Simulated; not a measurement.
SiGe in space group P-6m2 (No. 187; Ge on 1a, Si on 1f) at seven volumes, DFT-PBE with PAW potentials, shape and atoms relaxed at each. One row is withheld.

```csv
V (Å³/atom),P (GPa)
16.709,8.00
17.260,4.77
17.811,2.04
18.362,0.00
18.913,-1.95
19.464,?
20.014,-4.58
```

### Question
Fit the shown pressures and predict the withheld one.

### Answer
P = (3/2)B₀(x^(7/2) − x^(5/2))[1 + (3/4)(B′ − 4)(x − 1)] with x = (V₀/V)^(2/3). Least squares on the six rows gives V₀ = 18.336 Å³/atom, B₀ = 66.7 GPa, B′ = 5.50. At V = 19.464, x = 0.9610 and P = -3.38 GPa. The run itself gave -3.22 GPa.

The relaxed shape jumps between 18.913 and 19.464 Å³/atom: a grows from 3.635 to 3.725 Å while c shrinks from 3.306 to 3.239 Å. A smaller jump lies between 17.811 and 18.362 Å³/atom, where a grows from 3.534 to 3.595 Å and c shrinks from 3.293 to 3.280 Å. The fit runs across both jumps, so it is only a smooth interpolation, and its B₀ and B′ don't belong to one continuously deforming structure.

The cell is a constructed one: a structure type filled with these elements; neither database checked (COD, Materials Project) lists it. Whether it is the stable phase at ambient conditions was not checked. The cell was relaxed with PBE under the symmetry of its start; its stability against distortions is not shown here.

Potentials: the later of the program's two PAW sets.
